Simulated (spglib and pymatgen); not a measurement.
Ga2Se3: monoclinic, a = 6.7248 Å, b = 11.8105 Å, c = 6.6910 Å, α = 90.00°, β = 108.68°, γ = 90.00°.

### Question
Give the spacings of the planes (233) and (-2 3 0) and the angle between them.

### Answer
d(233) = 1.440 Å, d(-2 3 0) = 2.476 Å, angle between normals 106.9°; both lie in the zone [-3 -2 4].

### Question
Compute d for (1 2 -2) and (0 2 -1) and their interplanar angle.

### Answer
d(1 2 -2) = 2.873 Å, d(0 2 -1) = 4.321 Å, angle between normals 28.9°; both lie in the zone [212].

### Question
Compute d for (1 -1 2) and (321) and their interplanar angle.

### Answer
d(1 -1 2) = 2.476 Å, d(321) = 1.760 Å, angle between normals 44.1°; both lie in the zone [-1 1 1].

Coordinates from mp-1340 of the Materials Project (computed, not measured). (spglib and pymatgen; tolerance 0.01 Å.)
